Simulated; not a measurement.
One stationary structure of FeCo. Space group Pm-3m (No. 221), CsCl type. These are PBE (plane waves to 420 eV, PAW, scalar-relativistic) values and carry that method's errors.

```xyz
2
Lattice="2.8450 0.0000 0.0000 0.0000 2.8450 0.0000 0.0000 0.0000 2.8450" Properties=species:S:1:pos:R:3 pbc="T T T"
Co     0.0000     0.0000     0.0000
Fe     1.4225     1.4225     1.4225
```

| Item | Value |
|---|---|
| Volume per atom | 11.51 Å³ |
| Band gap | zero (metallic) |
| Density of states at the Fermi level | about 0.69 states/eV/atom (0.05 eV Fermi–Dirac broadening, 16×16×16 k-mesh) |
| Magnetic moment | net 2.27 μB/atom, ferromagnetic |
| Shortest distances | Co–Fe 2.46 Å; Co–Co 2.84 Å; Fe–Fe 2.84 Å |
| k-mesh | 16×16×16 |

Spin state reached: ferromagnetic (net 2.27 μB/atom), from parallel starting moments; other spin orders were not run from this start.

The run could not lose the symmetry of its start.
